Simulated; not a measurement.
SnSe₂:
```xyz
3
Lattice="1.9353 1.1174 7.3604 -1.9353 1.1174 7.3604 0.0000 -2.2347 7.3604" Properties=species:S:1:pos:R:3 pbc="T T T"
Sn     0.0000     0.0000     0.0000
Se     0.0000     0.0000     5.7660
Se     0.0000     0.0000    16.3151
```

Relaxed with PBE. Special points in fractions of this cell's reciprocal vectors: Γ (0.000, 0.000, 0.000); T (0.500, 0.500, 0.500); H2 (0.818, 0.182, 0.500); H0 (0.500, -0.182, 0.182); L (0.500, 0.000, 0.000); S0 (0.341, -0.341, 0.000); S2 (0.659, 0.000, 0.341); F (0.500, 0.000, 0.500).

Q: List the band energies nearest the valence-band maximum at these points for DFT-PBE with PAW potentials.

A: In eV from the valence-band maximum; about four levels below and three above (degenerate sets whole), none deeper than 8.9 eV; points with the same levels are listed once.

```csv
k,below,above
Γ,-0.47 -0.47 -0.11 -0.11,1.17 3.07 4.55 4.55
T,-0.49 -0.49 -0.09 -0.09,1.86 3.01 4.56 4.56
H2,-3.50 -3.06 -0.81 -0.77,1.77 4.91 5.50
L,-2.25 -2.15 -0.84 -0.35,0.90 4.09 5.72
S0,-3.52 -3.11 -0.80 -0.78,1.78 5.05 5.37
F,-2.18 -2.17 -0.50 -0.30,0.65 3.95 5.36
```

Space group R-3m. The cell is a constructed one: a structure type filled with these elements; neither database checked (COD, Materials Project) lists it. COD files the formula under space group No. 164, 217, so this cell is another polymorph or a model. Its standing as an ambient phase is unchecked. The PBE relaxation kept the symmetry of its start; its stability against distortions is not shown here. A crystal of weakly bound layers computed without a dispersion correction: the cell and the soft elastic constants depend strongly on that. Scalar-relativistic: spin–orbit coupling is off unless named, which matters more the heavier the elements.

Potentials: the later of the program's two PAW sets.
